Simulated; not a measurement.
### Question
TiAl₃ in space group I4/mmm (No. 139; Al on 2b, Al on 4d, Ti on 2a) is relaxed with the unnamed program at the PBEsol level (PAW). What lattice parameters of the conventional cell result?

### Answer
a = 3.816 Å, c = 8.554 Å.

The cell was relaxed with PBEsol under the symmetry of its start. The run is not spin-polarised. Axis ratios of metals converge slowly with the k-mesh, so a and c are less sure than the volume.

Potentials: the later of the program's two PAW sets.
